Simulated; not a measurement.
Here is the system:

Ge (space group R-3)

Space group R-3, hexagonal axes (No. 148); a = b = 9.851 Å, c = 5.856 Å, α = β = 90.00°, γ = 120.00°

```tsv
atom	site	symmetry	x	y	z
Ge	6c	3.	0.0000	0.0000	0.2838
Ge	18f	1	0.0373	0.2669	0.2364
```
(The calculation used a cell of 8 atoms; values per cell refer to that cell.)

This relaxed cell (volume V₀) is scaled evenly in all directions, its shape held. The atoms relax within the cell's symmetry.

The numbers are results of PBEsol (plane waves to 420 eV, PAW, scalar-relativistic), not measurements. k mesh 10×10×10 (Γ-centred), Fermi-Dirac smearing 0.05 eV. The energy includes the smearing's −TS. Compression counts positive. With the shape held, the modulus is that of even scaling; a crystal free to change shape is softer. Ge was relaxed with its symmetry unable to fall. This structure of Ge comes from the Materials Project and wasn't matched to a measured cell, so whether it has been observed is unchecked; the measured ambient cells at hand have space group No. 227. The zero of ΔE is the relaxed starting cell.

The scan covers V/V₀ from 0.840 to 1.160 in 13 points.

Q: What is the fitted pressure derivative B₀′?

A: 4.7.

Q: What bulk modulus at fixed cell shape B₀ follows from a third-order Birch-Murnaghan fit?

A: 63.8 GPa.

(A scan under strain: stresses follow from slopes of the energy per volume, elastic moduli from its curvatures.)
